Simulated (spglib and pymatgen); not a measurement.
CaIn₂ in P6₃/mmc

Space group P6₃/mmc (No. 194); a = 4.9034 Å, b = 4.9034 Å, c = 7.8114 Å, α = 90.00°, β = 90.00°, γ = 120.00°

```
atom  site  symmetry       x       y       z
----  ----  --------  ------  ------  ------
Ca      2b      -6m2  0.0000  0.0000  0.2500
In      4f       3m.  0.6667  0.3333  0.0495
```

Expand the sites to the full conventional cell.

6 atoms, in fractional coordinates:

| atom | x | y | z |
|---|---|---|---|
| Ca | 0.0000 | 0.0000 | 0.2500 |
| Ca | 0.0000 | 0.0000 | 0.7500 |
| In | 0.3333 | 0.6667 | 0.5495 |
| In | 0.3333 | 0.6667 | 0.9505 |
| In | 0.6667 | 0.3333 | 0.0495 |
| In | 0.6667 | 0.3333 | 0.4505 |

Coordinates from mp-21068 of the Materials Project (computed, not measured). Worked out with spglib and pymatgen to 0.01 Å.
